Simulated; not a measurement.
**ScAl: settings compared**

input.yaml:

```yaml
crystal:
  lattice:
    - [0.0, 2.621121, 2.621121]
    - [2.621121, 0.0, 2.621121]
    - [2.621121, 2.621121, 0.0]
  atoms:
    - { symbol: Sc, position: [0.0, 0.0, 0.0] }
    - { symbol: Al, position: [0.5, 0.5, 0.5] }
  symmetry: { tolerance: 0.0003 }
kpoints:
  mp_grid: { grid: [6, 6, 6], shift: [0, 0, 0] }
magnetization:
  spin_polarized: false
scf:
  occupations: { method: gaussian, width: 0.0816 }
hamiltonian:
  pseudopotentials: { kind: paw }
  xc: r2scan
basis:
  ecutwfc: 500
output:
  forces: true
  stress: true
  eigenvalues: true
relax:
  max_steps: 40
  cell: {}
```

Run with:

```bash
dft run input.yaml --threads 1 --pin off --max-ram 2560MiB --backend cpu --events-out ev --progress --plain --runs-dir out
```

Origin of the cell: a known structure type with other elements, at an estimated volume, so it need not be a known compound.

Output of this run (shortened):

```
Pseudopotentials: kind: paw
Pseudopotential: Sc, paw, valence charge 11, recommended cutoff 500 eV (meta_gga), Sc.paw
Pseudopotential: Al, paw, valence charge 3, recommended cutoff 500 eV (meta_gga), Al.paw
Functional definition: r2SCAN
  exchange = r2scan_x(k0 = k0, k1 = k1, a1 = a1)
  correlation = r2scan_c
Crystal: 2 atoms, lattice volume = 36.016 Å³
Basis set: ecut = 500 eV, 941 PW (Γ), exchange–correlation on 120×120×120 points (64 copies of the dense FFT grid, shifted against one another)
Bands: 11, of which v1, the nominal top of the filled ones, is band 7 counted from 1 (6 counted from 0)
Symmetry: 48 space group operations
Space group: Fm-3m (ITA 225), of the structure as read, at distance tolerance 9.9e-4 Å
[… 7 lines left out …]
Initial density: superposition of atomic densities (neutral atoms: chi_scale 0, normalization atom), corrected by the library's trained network
Functional: x = r2scan, c = r2scan; τ floored in thin density (d = 2e-4 eV/Å³)
SCF iter   1: F=—  HF=-2680.174260 eV  Δρ=7.54e-3  dr2=1.70e-2  dr2_τ=1.38e-2
SCF iter   2: F=—  HF=-2680.217854 eV  Δρ=3.57e-3  dr2=4.66e-3  dr2_τ=1.58e-4  defer=3
SCF iter   3: F=—  HF=-2680.216795 eV  Δρ=6.14e-4  dr2=1.53e-4  dr2_τ=1.47e-5  defer=3
SCF iter   4: F=—  HF=-2680.216803 eV  Δρ=2.11e-4  dr2=1.96e-5  dr2_τ=1.42e-6  defer=3
SCF iter   5: F=—  HF=-2680.216799 eV  Δρ=4.57e-5  dr2=5.48e-7  dr2_τ=3.14e-8  defer=3
SCF iter   6: F=-2680.216799 eV  HF=-2680.216799 eV  Δρ=7.78e-6  dr2=8.87e-9  dr2_τ=1.41e-9
relax step   1: F+E_penalty+E_count = -2680.216799 eV  Δ(F+E_penalty+E_count) = +0.000e0 eV  max|allowed force component| = 0.0 eV/Å  Δτ_max = 0.0000 Å  P = +19.500 GPa  Ω = 36.016 Å³  (6 SCF […]
relax step   2: F+E_penalty+E_count = -2680.623672 eV  Δ(F+E_penalty+E_count) = -4.069e-1 eV  max|allowed force component| = 0.0 eV/Å  Δτ_max = 0.0000 Å  P = +5.540 GPa  Ω = 41.544 Å³  energy […]
relax step   3: F+E_penalty+E_count = -2680.677481 eV  Δ(F+E_penalty+E_count) = -5.381e-2 eV  max|allowed force component| = 0.0 eV/Å  Δτ_max = 0.0000 Å  P = +1.188 GPa  Ω = 44.233 Å³  energy […]
relax step   4: F+E_penalty+E_count = -2680.680484 eV  Δ(F+E_penalty+E_count) = -3.003e-3 eV  max|allowed force component| = 0.0 eV/Å  Δτ_max = 0.0000 Å  P = +0.138 GPa  Ω = 45.029 Å³  energy […]
relax step   5: F+E_penalty+E_count = -2680.680498 eV  Δ(F+E_penalty+E_count) = -1.455e-5 eV  max|allowed force component| = 0.0 eV/Å  Δτ_max = 0.0000 Å  P = +0.005 GPa  Ω = 45.136 Å³  energy […]
relax step   6: F+E_penalty+E_count = -2680.684588 eV  Δ(F+E_penalty+E_count) = -4.090e-3 eV  max|allowed force component| = 0.0 eV/Å  Δτ_max = 0.0000 Å  P = +0.035 GPa  Ω = 45.136 Å³  stress off target by 3.54e-2 GPa […]
SCF 6 converged in 7 iterations: F = -2680.684588 eV  dr2 = 2.50e-12
basis re-selected at this cell: Δ(F+E_penalty+E_count) = -4.090e-3 eV, ΔP = +0.031 GPa vs the last step (what re-selecting the basis moved, of the pressure what is left beyond the Pulay corre […]
SCF converged after 7 iterations
Free energy (F): -2680.684588 eV
Harris-Foulkes:  -2680.684588 eV  (|F-HF|=3.64e-12)
Internal energy: -2680.677355 eV  (E = F + TS)
E sigma→0 (E₀):  -2680.680972 eV
Entropy (-TS):   -0.007233 eV (-3.617 meV/atom)
Fermi energy:    7.318481 eV
--- Per-component energies (eV) ---
  E_band       = -191.645222
  E_kinetic    = 281.582793
  E_local      = -981.354077  (includes V_loc(G=0)·N_el)
  E_nonlocal   = 92.883011
  E_hartree    = 350.516906
  E_xc         = -135.627655
  E_vxc        = -170.914907  (∫ρ·V_xc dr)
  E_paw        = -1437.487731  (= ΣΔE_a)
  E_vpaw       = -125.387136  (= ΣTr[D̂ρ^β])
  E_aug_tail   = 0.000005  (compensation charges beyond the density's cutoff)
  E_vtau       = 10.511313  (kinetic-family band-sum trace: ∫τ·v_τ [+ j·A + Jᵃ·Aᵃ] dr)
  E_ewald      = -850.892006
  E_core_change = -0.298600  (= ΣΔE_core)
  E_smearing   = -0.007233  (= −TS)
  Σ components = -2680.684588   (vs F -2680.684588, Δ=0.00e0)
--- Forces (eV/Å), atoms counted from 1 ---
  atom   1  Sc    -0.000000     0.000000    -0.000000
  atom   2  Al     0.000000     0.000000    -0.000000
  max |Σ_I F_I| component: 0.0 eV/Å
--- Stress (GPa, compression-positive) ---
        0.035414       0.000000       0.000000
        0.000000       0.035414      -0.000000
        0.000000      -0.000000       0.035414
  P = ⅓ Tr σ = 0.0354 GPa (0.354 kbar)
--- Relaxed structure (5 steps of the walk, 5 accepted, 1 SCFs on fresh bases) ---
  F+E_penalty+E_count = -2680.684588 eV   max|allowed force component| = 0.0 eV/Å   (the final SCF, on the basis selected at the relaxed cell)
  cell:  # Å, volume = 45.1360 Å³
    - [0.0, 2.825948, 2.825948]
    - [2.825948, 0.0, 2.825948]
    - [2.825948, 2.825948, 0.0]
  atoms:
    - { symbol: Sc, position: [0.0, 0.0, 0.0] }
    - { symbol: Al, position: [0.500000, 0.500000, 0.500000] }
```

The same input was run again with these changes:

1. `scf.lower_state_search` default → standard; `scf.initial_density.chi_scale` default → 0.1
2. `scf.occupations.width` 0.0816 → 0.001; `basis.ecutwfc` 500 → "350 eV"; `scf.n_extra_bands` default → 4
3. `crystal.symmetry` { tolerance: 0.0003 } → { detect: false }
4. `scf.occupations.method` gaussian → cold; `scf.occupations.width` 0.0816 → 0.005

| run | end | SCF iterations | volume (Å³/atom) | max force component (eV/Å) | moment (μB) | ΔE(σ→0) (meV/atom) |
| --- | --- | --- | --- | --- | --- | --- |
| base | converged | 34 | 22.57 | 0.000 | – | 0 |
| 1 | converged | 41 | 22.57 | 0.000 | – | 0.00 |
| 2 | converged | 42 | 22.56 | 0.000 | – | 7.23 |
| 3 | converged | 155 | 19.18 | 0.000 | – | -640.42 |
| 4 | converged | 33 | 22.56 | 0.000 | – | -0.22 |

Energies are compared only where functional, datasets, charge and starting cell are the same.

Run 3 relaxed to another structure than the base run, so its differences aren't those of the setting alone.

Not properties of the system: run 2 (too coarse or loose: `basis.ecutwfc` = "350 eV").

Caveats of the base run: the k mesh is coarse if the cell is a metal; the relaxation held the start's symmetry, so the end may be a saddle point.

Run 1: the end state was compared with a single point and may differ.
Run 2: the cutoff lies below the datasets' advice.

Time of the base run: 11 s on 1 thread of Arm Neoverse V1, with other jobs on the host, peak memory 0.41 GiB, from the program's own first density.
